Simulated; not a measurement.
A starting guess for ZrO₂:

```yaml
crystal:
  lattice:
    - [5.26000, 0.00000, 0.00000]
    - [0.00000, 5.06800, 0.00000]
    - [0.00000, 0.00000, 5.07700]
  atoms:
    - { symbol: Zr, position: [0.97000, 0.73300, 0.75000] }
    - { symbol: Zr, position: [0.03000, 0.26700, 0.25000] }
    - { symbol: Zr, position: [0.47000, 0.26700, 0.75000] }
    - { symbol: Zr, position: [0.53000, 0.73300, 0.25000] }
    - { symbol: O, position: [0.63900, 0.93200, 0.89400] }
    - { symbol: O, position: [0.36100, 0.06800, 0.39400] }
    - { symbol: O, position: [0.13900, 0.06800, 0.89400] }
    - { symbol: O, position: [0.86100, 0.93200, 0.39400] }
    - { symbol: O, position: [0.77100, 0.46300, 0.00000] }
    - { symbol: O, position: [0.22900, 0.53700, 0.50000] }
    - { symbol: O, position: [0.27100, 0.53700, 0.00000] }
    - { symbol: O, position: [0.72900, 0.46300, 0.50000] }
```

### Question
What pressure and largest force component does DFT-r²SCAN with PAW potentials find here?

### Answer
2.5 GPa and 0.19 eV/Å.

### Question
Cell and atoms are relaxed under the start's symmetry. What changes?

### Answer
The volume grows by 1.0 % and the energy changes by -2 meV/atom; space group Pca2_1. Structure at the end of this first relaxation, on a coarse k-mesh:
```yaml
crystal:
  lattice:
    - [5.28732, 0.00000, 0.00000]
    - [0.00000, 5.07261, 0.00000]
    - [0.00000, 0.00000, 5.09796]
  atoms:
    - { symbol: Zr, position: [0.96941, 0.73360, 0.75116] }
    - { symbol: Zr, position: [0.03059, 0.26640, 0.25116] }
    - { symbol: Zr, position: [0.46941, 0.26640, 0.75116] }
    - { symbol: Zr, position: [0.53059, 0.73360, 0.25116] }
    - { symbol: O, position: [0.63415, 0.93236, 0.89287] }
    - { symbol: O, position: [0.36585, 0.06764, 0.39287] }
    - { symbol: O, position: [0.13415, 0.06764, 0.89287] }
    - { symbol: O, position: [0.86585, 0.93236, 0.39287] }
    - { symbol: O, position: [0.77086, 0.46373, 0.99997] }
    - { symbol: O, position: [0.22914, 0.53627, 0.49997] }
    - { symbol: O, position: [0.27086, 0.53627, 0.99997] }
    - { symbol: O, position: [0.72914, 0.46373, 0.49997] }
```

The cell was relaxed with r²SCAN under the symmetry of its start. The run is not spin-polarised.

Potentials: the later of the program's two PAW sets.
